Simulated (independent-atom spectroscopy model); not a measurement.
# Electron backscattering and penetration of NdCu₂

Material: NdCu₂, density 7.879 g/cm³ (from a cell in the Crystallography Open Database). Monte Carlo simulation with 6000 electron tracks, free-atom Dirac elastic cross sections and the Joy-Luo stopping power; no straggling, secondaries or channelling.

Beam tilt 70° from the normal.

| beam (keV) | backscatter coefficient | mean exit energy / beam energy | depth holding 99 % of tracks (nm) | median deposition depth (nm) | radius holding 90 % of exits (nm) |
| --- | --- | --- | --- | --- | --- |
| 2 | 0.60 | 0.76 | 31 | 5.9 | 19 |
| 10 | 0.63 | 0.82 | 340 | 82 | 200 |
| 30 | 0.63 | 0.84 | 2100 | 530 | 1100 |

Run: 0.83 s of CPU time on 1 thread of Intel(R) Xeon(R) Processor @ 2.60GHz (shared host), peak memory 0.87 GiB.
